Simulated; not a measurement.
Here is the system:

Mg$_{2}$SeS:
```yaml
crystal:
  lattice:
    - [4.09892, 0.00000, 0.00000]
    - [0.00000, 4.09892, 0.00000]
    - [0.00000, 0.00000, 5.78453]
  atoms:
    - { symbol: Mg, position: [0.50000, 0.00000, 0.73687] }
    - { symbol: Mg, position: [0.00000, 0.50000, 0.26313] }
    - { symbol: Se, position: [0.50000, 0.50000, 0.00000] }
    - { symbol: S, position: [0.00000, 0.00000, 0.50000] }
```

This is the PBEsol-relaxed structure.

All from DFT-PBEsol with PAW potentials, unless another level is named. Give the electronic dielectric constant ε∞ (DFPT).

4.46 (xx = yy), 4.47 (zz).

And the largest static χ(2) component?

6.8 pm/V.

Next, the Born charges (a third of the trace)?

Mg +1.89, Se -1.81, S -1.98 e.

What about the static dielectric constant ε0 (ions relaxed, cell fixed)?

6.99 (xx = yy), 7.03 (zz).

Space group P-4m2. The first step of the workflow began from a Materials Project structure, measured or hypothetical; the Crystallography Open Database copy checked does not list it. Whether it is the stable phase at ambient conditions was not checked. The cell was relaxed with PBEsol under the symmetry of its start; of distortions, only those at the zone centre were tested. Scalar-relativistic: spin–orbit coupling is off unless named, which matters more the heavier the elements.

Potentials: the later of the program's two PAW sets.
